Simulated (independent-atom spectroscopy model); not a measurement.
**Simulated characterisation of SbPt**

Density 13.018 g/cm³ (from a cell in the Crystallography Open Database); formula mass 317 g/mol; mass fractions Sb 38.4 %, Pt 61.6 %.

**Microprobe k-ratios.** Simulated microprobe data: single-scattering Monte Carlo (8000 tracks, Dirac elastic cross sections, Joy-Luo stopping), k-ratios against notional pure-element standards, absorption on the way out, no fluorescence or Coster-Kronig feeding. H to Be give no line.

Beam 10 keV at normal incidence, take-off angle 40°.

| line | mass share (%) | k-ratio | k / mass fraction | escaping fraction | mean depth (nm) |
| --- | --- | --- | --- | --- | --- |
| Sb Lα | 38.4 | 0.384 | 1.00 | 0.89 | 61 |
| Pt Mα | 61.6 | 0.574 | 0.93 | 0.84 | 71 |

**Electron backscattering and penetration.** Simulated by single-scattering Monte Carlo in a thick homogeneous target (6000 tracks per energy, so values carry statistical noise): Dirac partial-wave elastic cross sections of free atoms and continuous slowing down by the Joy-Luo formula, without straggling or secondary electrons. Tracks are followed down to 3 % of the beam energy or 100 eV, whichever is larger.

Beam tilt 30° from the normal.

```tsv
beam (keV)	backscatter coefficient	mean exit energy / beam energy	depth holding 99 % of tracks (nm)	median deposition depth (nm)	radius holding 90 % of exits (nm)
5	0.47	0.75	97	26	47
7	0.46	0.76	150	42	79
20	0.49	0.78	750	210	390
```

Time and hardware: of two timed runs behind this (inputs of 4 atoms), the shorter needed 0.37 s of wall time and the longer 0.93 s, on one thread of Intel Xeon at 2.6 GHz (Ice Lake). The hosts were shared with other jobs.
